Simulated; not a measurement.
C (diamond, Fd-3m) at seven volumes, the unnamed program at the PBE level (PAW), scaled uniformly. One row is withheld.

| V (Å³/atom) | P (GPa) | gap on the k-mesh (eV) |
|---|---|---|
| 5.182 | ? | ? |
| 5.353 | 30.03 | 4.28 |
| 5.524 | 13.96 | 4.21 |
| 5.695 | 0.02 | 4.14 |
| 5.866 | -12.10 | 4.08 |
| 6.036 | -22.61 | 4.02 |
| 6.207 | -31.74 | 3.96 |

Problem. Fit the shown pressures and predict the withheld one.

Solution. P = (3/2)B₀(x^(7/2) − x^(5/2))[1 + (3/4)(B′ − 4)(x − 1)] with x = (V₀/V)^(2/3). Least squares on the six rows gives V₀ = 5.695 Å³/atom, B₀ = 433 GPa, B′ = 3.69. At V = 5.182, x = 1.0650 and P = 48.63 GPa. The run itself gave 48.56 GPa.

Problem. Do the same for the gap.

Solution. A parabola in y = ln(V/V₀) gives E_g = 4.14 + (-2.2)y + (1)y² eV; at y = -0.0944 that is 4.35 eV. The run gave 4.35 eV.

Symmetry was held in the PBE relaxation.

Potentials: the later of the program's two PAW sets.
